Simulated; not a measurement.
A starting guess for CdS:

```xyz
2
Lattice="0.0000 2.9262 2.9262 2.9262 0.0000 2.9262 2.9262 2.9262 0.0000" Properties=species:S:1:pos:R:3 pbc="T T T"
S      4.3893     4.3893     4.3893
Cd     0.0000     0.0000     0.0000
```

Task: What pressure does the unnamed program at the PBE level (PAW) find here?

Result: 2.2 GPa.

Task: Cell and atoms are relaxed under the start's symmetry. What changes?

Result: The volume grows by 3.9 % and the energy changes by -6 meV/atom; space group F-43m. Structure at the end of this first relaxation, on a coarse k-mesh:
```xyz
2
Lattice="0.0000 2.9633 2.9633 2.9633 0.0000 2.9633 2.9633 2.9633 0.0000" Properties=species:S:1:pos:R:3 pbc="T T T"
S      4.4450     4.4450     4.4450
Cd     0.0000     0.0000     0.0000
```

Symmetry was held in the PBE relaxation.

Potentials: the later of the program's two PAW sets.
